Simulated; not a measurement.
SiO2:
Space group P4₂/mnm (No. 136); a = b = 4.155 Å, c = 2.661 Å, α = β = γ = 90.00°

| atom | site | symmetry | x | y | z |
|---|---|---|---|---|---|
| Si | 2a | m.mm | 0.0000 | 0.0000 | 0.0000 |
| O | 4f | m.2m | 0.3056 | 0.3056 | 0.0000 |

Relaxed at zero pressure with LDA in a plane-wave PAW code.

Problem. The volume is lowered by 6 % and shape and atoms relax at that volume. What pressure results, and how do the axes share the change?

Solution. 22.2 GPa; a -2.3 %, b -2.3 %, c -1.4 %; the energy rises by 30 meV/atom.

Problem. The gap sampled on the k-mesh is 5.82 eV before. And after?

Solution. 6.58 eV.

Problem. Give the new structure.

Solution. 
Space group P4₂/mnm (No. 136); a = 4.057 Å, b = 4.057 Å, c = 2.623 Å, α = 90.00°, β = 90.00°, γ = 90.00°

```json
[
 {"atom": "Si", "site": "2a", "symmetry": "m.mm", "x": "0.0000", "y": "0.0000", "z": "0.0000"},
 {"atom": "O", "site": "4f", "symmetry": "m.2m", "x": "0.3036", "y": "0.3036", "z": "0.0000"}
]
```

The phase is kept; no other phase was compared at this pressure.

Space group P4_2/mnm (rutile). This is a known high-pressure phase of the composition, computed here at zero pressure and temperature. The cell was relaxed with LDA under the symmetry of its start; its stability against distortions is not shown here.

Potentials: the earlier of the program's two PAW sets. The files were generated under PBE; for other functionals the program regenerates the frozen cores, and for LDA and PBEsol the local potential too.
